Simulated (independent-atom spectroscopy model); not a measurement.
Angle-resolved photoemission from 8.4 nm Ti on Si

Simulated: angle-resolved photoelectron peak ratio of a uniform film on a substrate, with effective attenuation lengths from TPP-2M inelastic mean free paths (nominal band gaps) corrected for elastic scattering by the single-scattering albedo, Dirac-Hartree-Slater cross sections, magic-angle geometry in the dipole approximation. Angles are from the surface normal. Film Ti (4.09 g/cm³) on Si (2.33 g/cm³), photon energy 1486.7 eV, peaks Ti 2p3/2 (film) and Si 2s (substrate).

Attenuation lengths: 1.90 nm for the film peak in the film, 2.38 nm for the substrate peak in the film and 2.75 nm in the substrate.

The ratio is R = R∞·[1 − exp(−d/(L_f cos θ))]/exp(−d/(L_s cos θ)), with L_f and L_s the first two lengths and R∞ = 3.798 the ratio of the bulk signals, which holds the third.

| emission angle (°) | film/substrate ratio |
| --- | --- |
| 0 | 128 |
| 10 | 135 |
| 20 | 160 |
| 30 | 221 |
